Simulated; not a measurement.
The start is a database structure of AlNi3 (Materials Project). A full variable-cell relaxation at zero pressure is run with PBEsol (plane waves to 420 eV, PAW, scalar-relativistic). The first steps use a coarse 9×9×9 k-mesh.

Starting cell:
```
AlNi3
1.0
    3.52305     0.00000     0.00000
    0.00000     3.52305     0.00000
    0.00000     0.00000     3.52305
Al Ni
1 3
Direct
  0.00000   0.00000   0.00000
  0.00000   0.50000   0.50000
  0.50000   0.00000   0.50000
  0.50000   0.50000   0.00000
```
Spin-polarised start, with parallel moments on Ni.

### Question
How much energy is released per atom?

### Answer
Under 0.01 eV/atom.

### Question
How do the shortest distances between atoms change?

### Answer
The closest pairs of elements (up to four, under 3.6 Å), start → end: Al–Ni 2.49 → 2.49 Å; Ni–Ni 2.49 → 2.49 Å; Al–Al 3.52 → 3.52 Å.

### Question
What band gap does the relaxed structure have at this level?

### Answer
Zero (metallic).

### Question
Write out the relaxed structure.

### Answer

```cif
data_AlNi3
_chemical_formula_sum 'Al1 Ni3'
_space_group_name_H-M_alt 'Pm-3m'
_space_group_IT_number 221
_space_group_name_Hall '-P 4 2 3'
_cell_length_a 3.51916
_cell_length_b 3.51916
_cell_length_c 3.51916
_cell_angle_alpha 90.000
_cell_angle_beta 90.000
_cell_angle_gamma 90.000
loop_
_atom_site_label
_atom_site_type_symbol
_atom_site_symmetry_multiplicity
_atom_site_Wyckoff_symbol
_atom_site_fract_x
_atom_site_fract_y
_atom_site_fract_z
_atom_site_occupancy
Al1 Al 1 a 0.00000 0.00000 0.00000 1
Ni1 Ni 3 c 0.00000 0.50000 0.50000 1
```

The space group stays Pm-3m (No. 221) (the run could not lower it); the end is Cu3Au type, with 4 atoms in the primitive magnetic cell. Final values are on a 13×13×13 k-mesh of the relaxed cell. Spin state reached: ferromagnetic (net 0.16 μB/atom), from parallel starting moments; other spin orders were not run from this start.

The run could not lose the symmetry of its start.

All atoms sit on sites fixed by symmetry, so only the cell could relax.
